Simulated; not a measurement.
# RaIn3 (BiF3-type structure)

Computed with an electronic-structure code (plane waves, PAW, 600 eV cutoff): PBE, scalar-relativistic, no spin polarisation, 5×5×5 k-mesh, Gaussian smearing of 0.05 eV. The datasets are the program's generated set soft_2.

```cif
data_structure
_symmetry_space_group_name_H-M 'P 1'
_symmetry_Int_Tables_number 1
_cell_length_a 11.4747
_cell_length_b 5.7374
_cell_length_c 5.7374
_cell_angle_alpha 60.000
_cell_angle_beta 60.000
_cell_angle_gamma 60.000
_cell_volume 267.09
loop_
_atom_site_label
_atom_site_type_symbol
_atom_site_fract_x
_atom_site_fract_y
_atom_site_fract_z
_atom_site_occupancy
Ra1 Ra 0.00000 0.00000 0.00000 1
In1 In 0.25000 0.50000 0.50000 1
In2 In 0.12500 0.25000 0.25000 1
In3 In 0.37500 0.75000 0.75000 1
Ra2 Ra 0.50000 0.00000 0.00000 1
In4 In 0.75000 0.50000 0.50000 1
In5 In 0.62500 0.25000 0.25000 1
In6 In 0.87500 0.75000 0.75000 1
```

The structure was built from a prototype; whether the compound forms in it isn't claimed.

The cell above (space group Fm-3m at a tolerance of 0.05 Å) comes from a relaxation within its symmetry on a finer mesh. All atoms were then moved at random (spread 0.10 Å) and the cell was relaxed without symmetry at fixed volume.

**Question.** What does it relax into?

**Answer.** It doesn't stay. The energy falls by 85.0 meV/atom and the symmetry goes from Fm-3m to C2/m (No. 12, tolerance 0.05 Å). It stays metallic. At this fixed volume the new structure stands at 2.0 GPa, so it isn't at equilibrium, and relaxing the volume would lower it further.

The relaxed cell:

```cif
data_structure
_symmetry_space_group_name_H-M 'P 1'
_symmetry_Int_Tables_number 1
_cell_length_a 9.8340
_cell_length_b 5.0096
_cell_length_c 6.9069
_cell_angle_alpha 68.715
_cell_angle_beta 69.554
_cell_angle_gamma 59.394
_cell_volume 267.09
loop_
_atom_site_label
_atom_site_type_symbol
_atom_site_fract_x
_atom_site_fract_y
_atom_site_fract_z
_atom_site_occupancy
Ra1 Ra 0.00260 0.98979 0.00979 1
In1 In 0.25421 0.48869 0.50827 1
In2 In 0.11352 0.20931 0.34796 1
In3 In 0.39314 0.76790 0.67176 1
Ra2 Ra 0.50450 0.98753 0.01014 1
In4 In 0.75343 0.48789 0.51177 1
In5 In 0.61336 0.20914 0.34955 1
In6 In 0.89516 0.76716 0.67044 1
```

Conventional cell at that tolerance: a = 8.46 Å, b = 5.01 Å, c = 6.94 Å, α = 90.00°, β = 114.81°, γ = 90.00°.

step (a selection, trial steps included), E − E(end) (meV/atom) and a bar:
```
        1      104.4 ##############################
        2       88.5 #########################
        3       81.3 #######################
        4       78.4 #######################
        5       57.5 #################
        6       35.7 ##########
        7       20.7 ######
        8        7.9 ##
        9        6.0 ##
       10       22.4 ######
       11        2.3 #
       12        0.0
```

Spin–orbit coupling, which matters for such heavy elements, is left out. The k-mesh is coarse, so small energy differences aren't converged.

Wall times with 8 atoms in the input, where recorded: PBE single point, 13 s; PBE fixed-volume relaxation, 13 min. They ran on 2 threads (processor not recorded). This isn't a like-for-like benchmark. The program was a development build.
